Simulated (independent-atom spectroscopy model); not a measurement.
## X-ray reflectivity of Pd / LiF / SrTiO₃

Simulated: specular X-ray reflectivity by Parratt recursion with Névot-Croce roughness and Henke factors; no beam divergence or background; θ is the grazing angle of incidence, not 2θ. Photon energy 10000 eV; layers from the top.

| layer | density (g/cm³) | thickness (nm) | roughness of its top (nm) |
| --- | --- | --- | --- |
| Pd | 11.18 | 5.1 | 0.2 |
| LiF | 2.35 | 2.99 | 0.21 |
| SrTiO₃ | 5.12 | substrate | 0.86 |

(θ (°), log₁₀ R): (0.100, -0.02), (0.150, -0.03), (0.200, -0.04), (0.250, -0.12), (0.300, -0.42), (0.350, -0.51), (0.400, -0.62), (0.450, -0.76), (0.500, -0.95), (0.550, -1.19), (0.600, -1.50), (0.650, -1.90), (0.700, -2.47), (0.750, -3.45), (0.800, -3.57), (0.850, -2.94), (0.900, -2.69), (0.950, -2.60), (1.000, -2.58), (1.050, -2.61), (1.100, -2.68), (1.150, -2.79), (1.200, -2.94), (1.250, -3.13), (1.300, -3.39), (1.350, -3.76), (1.400, -4.32), (1.450, -4.87), (1.500, -4.35), (1.550, -3.96), (1.600, -3.75), (1.650, -3.63), (1.700, -3.59), (1.750, -3.60), (1.800, -3.65), (1.850, -3.75), (1.900, -3.90), (1.950, -4.11), (2.000, -4.41), (2.050, -4.84), (2.100, -5.49), (2.150, -5.48), (2.200, -4.96), (2.250, -4.65), (2.300, -4.47), (2.350, -4.38), (2.400, -4.34), (2.450, -4.36), (2.500, -4.41), (2.550, -4.51)

The reflectivity stays below one half from 0.3° on. Away from its ends the grid shows 3 minima deeper than 0.02 in log₁₀ R, and log₁₀ R is -4.5 at 2.55°.
